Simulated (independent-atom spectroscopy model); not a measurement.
**K₂LiErCl₆: electron backscattering and penetration**

Material: K₂LiErCl₆, density 2.794 g/cm³ (from a DFT-relaxed cell). Monte Carlo simulation with 6000 electron tracks, free-atom Dirac elastic cross sections and the Joy-Luo stopping power; no straggling, secondaries or channelling.

Beam tilt 0° from the normal.

```
beam (keV)  backscatter coefficient  mean exit energy / beam energy  depth holding 99 % of tracks (nm)  median deposition depth (nm)  radius holding 90 % of exits (nm)
         7                     0.29                            0.69                                590                           190                                310
        10                     0.28                            0.69                               1000                           330                                580
        30                     0.31                            0.69                               6500                          2000                               3700
```

Run: 1.5 s of CPU time on 1 thread of Intel(R) Xeon(R) Processor @ 2.60GHz (shared host), peak memory 0.87 GiB.
